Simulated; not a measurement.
BAs (zinc blende, space group No. 216) at seven volumes, PBE in a plane-wave PAW code, scaled uniformly. One row is withheld.

```
V (Å³/atom)  P (GPa)  gap on the k-mesh (eV)
-----------  -------  ----------------------
12.652         15.06                    1.11
13.069          9.25                    1.14
13.486             ?                       ?
13.903          0.01                    1.20
14.320         -3.64                    1.23
14.737         -6.77                    1.26
15.154         -9.45                    1.28
```

Task: Fit the shown pressures and predict the withheld one.

Result: P = (3/2)B₀(x^(7/2) − x^(5/2))[1 + (3/4)(B′ − 4)(x − 1)] with x = (V₀/V)^(2/3). Least squares on the six rows gives V₀ = 13.904 Å³/atom, B₀ = 131 GPa, B′ = 4.14. At V = 13.486, x = 1.0206 and P = 4.26 GPa. The run itself gave 4.28 GPa.

Task: Do the same for the gap.

Result: A parabola in y = ln(V/V₀) gives E_g = 1.20 + (1.0)y + (0)y² eV; at y = -0.0305 that is 1.17 eV. The run gave 1.17 eV.

Space group F-43m (zinc blende). The cell was relaxed with PBE under the symmetry of its start; phonons on a q-mesh show no instability. Spin–orbit coupling is left out wherever it is not named.

Potentials: the later of the program's two PAW sets.
